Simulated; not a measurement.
A starting guess for Be:

```
CELL_PARAMETERS angstrom
      2.29000     0.00000     0.00000
     -1.14500     1.98320     0.00000
      0.00000     0.00000     3.58843
ATOMIC_POSITIONS crystal
  Be 0.33333 0.66667 0.75000
  Be 0.66667 0.33333 0.25000
```

**Question.** What pressure does the unnamed program at the PBEsol level (PAW) find here?

**Answer.** -4.5 GPa.

**Question.** Cell and atoms are relaxed under the start's symmetry. What changes?

**Answer.** The volume shrinks by 3.8 % and the energy changes by -4 meV/atom; space group P6_3/mmc. Structure at the end of this first relaxation, on a 16×16×9 k-mesh:
```
CELL_PARAMETERS angstrom
      2.25847     0.00000     0.00000
     -1.12924     1.95589     0.00000
      0.00000     0.00000     3.54927
ATOMIC_POSITIONS crystal
  Be 0.33333 0.66667 0.75000
  Be 0.66667 0.33333 0.25000
```

The cell was relaxed with PBEsol under the symmetry of its start.

Potentials: the later of the program's two PAW sets.
